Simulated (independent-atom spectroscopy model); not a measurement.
Model calculation of the refractive index n = 1 − δ + i β from Henke atomic scattering factors, independent atoms; the tables cover 30 eV to 30 keV.

The intended calculation: Pr₂Co₁₂P₇, density 7.722 g/cm³, photon energy 2984.3 eV.

**Question.** This was typed. What does the program do?

```yaml
formula: Pr2Co12P7
density: 7.722   # g/cm3
photon_energy: 5   # eV
```

**Answer.** It refuses the input: photon energy outside the tables. The typed 5 eV is below 30 eV. The sound input gives δ = 1.599e-04 and β = 2.065e-05.
